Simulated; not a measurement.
Relaxed-ion elastic tensor of TiSi (CsCl type, space group No. 221) in GPa (Voigt order), plane-wave PAW PBEsol; density 4.32 g/cm³, 14.59 Å³ per atom.

```json
[
 {"": "1", "1": "-54.7", "2": "231", "3": "231", "4": "0.0", "5": "0.0", "6": "0.0"},
 {"": "2", "1": "231", "2": "-54.7", "3": "231", "4": "0.0", "5": "0.0", "6": "0.0"},
 {"": "3", "1": "231", "2": "231", "3": "-54.7", "4": "0.0", "5": "0.0", "6": "0.0"},
 {"": "4", "1": "0.0", "2": "0.0", "3": "0.0", "4": "-108", "5": "0.0", "6": "0.0"},
 {"": "5", "1": "0.0", "2": "0.0", "3": "0.0", "4": "0.0", "5": "-108", "6": "0.0"},
 {"": "6", "1": "0.0", "2": "0.0", "3": "0.0", "4": "0.0", "5": "0.0", "6": "-108"}
]
```

Task: Is the crystal mechanically stable?

Result: No: the smallest eigenvalue of C is -286 GPa.

Space group Pm-3m (CsCl type). The cell is a constructed one: a structure type filled with these elements; neither database checked (COD, Materials Project) lists it. COD files the formula under space group No. 25. Its standing as an ambient phase is unchecked. The cell was relaxed with PBEsol under the symmetry of its start. At this level the phase is mechanically unstable. The run is not spin-polarised. As this level gives no gap, shear constants depend on the k-mesh and smearing (Fermi–Dirac, 0.1 eV here). On the denser mesh and wider smearing of the elastic run this cell carries a stress of 0.3 GPa.

Potentials: the earlier of the program's two PAW sets. The files were generated under PBE; for other functionals the program regenerates the frozen cores, and for LDA and PBEsol the local potential too.
